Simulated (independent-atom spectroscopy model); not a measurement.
Peak areas are calculated for a homogeneous solid (computed cross sections, dipole angular factors, TPP-2M paths, tabulated binding energies of the elements, no chemical shifts). The TPP-2M gap parameter is set to 0, which shortens the paths if the solid is an insulator. At this photon energy non-dipole terms are ignored and TPP-2M is extrapolated. Listed are full shells bound by more than 14 eV, with kinetic energy above 150 eV and area above 1 % of the strongest (a doublet is listed only if both partners pass the cuts on binding and kinetic energy, and then whole if its stronger partner passes 1 %); Auger lines and the 2s levels of N, O and F are left out, and shallow levels are bands in real solids. Conditions: photon energy 5414.7 eV, 54.7° between source and analyser; density 6.6 g/cm³.

Task: Every element of the compound shows at least one peak. Which elements are present, and in what ratio?

| binding energy (eV) | relative intensity |
| --- | --- |
| 16.8 | 3.8 |
| 19.3 | 2.2 |
| 34.3 | 2.7 |
| 43.2 | 2.2 |
| 46.3 | 1.2 |
| 75.0 | 1.9 |
| 102.5 | 11.7 |
| 105.3 | 8.5 |
| 196.0 | 24.4 |
| 205.8 | 13.6 |
| 274.7 | 14.0 |
| 280.0 | 3.8 |
| 284.2 | 2.7 |
| 461.5 | 13.7 |
| 483.3 | 7.6 |
| 532.0 | 18.8 |
| 586.1 | 9.4 |
| 836.0 | 58.0 |
| 853.0 | 41.7 |
| 1128.0 | 100.0 |
| 1209.0 | 54.5 |
| 1362.0 | 48.0 |
| 2838.0 | 57.5 |
| 2967.0 | 30.7 |
| 3224.0 | 25.2 |

In this model the signal per atom, relative to the largest, is 0.579 for the peak at 1128.0, 1.00 for the peak at 2838.0, 0.0467 for the peak at 532.0.

Result: La₃RuO₇. Assignments: 16.8 La 5p3/2, 19.3 La 5p1/2, 34.3 La 5s, 43.2 Ru 4p3/2, 46.3 Ru 4p1/2, 75.0 Ru 4s, 102.5 La 4d5/2, 105.3 La 4d3/2, 196.0 La 4p3/2, 205.8 La 4p1/2, 274.7 La 4s, 280.0 Ru 3d5/2, 284.2 Ru 3d3/2, 461.5 Ru 3p3/2, 483.3 Ru 3p1/2, 532.0 O 1s, 586.1 Ru 3s, 836.0 La 3d5/2, 853.0 La 3d3/2, 1128.0 La 3p3/2, 1209.0 La 3p1/2, 1362.0 La 3s, 2838.0 Ru 2p3/2, 2967.0 Ru 2p1/2, 3224.0 Ru 2s. Intensity over signal per atom gives La 100.0/0.579 ≈ 170, Ru 57.5/1.00 ≈ 58, O 18.8/0.0467 ≈ 400, in the ratio 3 : 1 : 7.
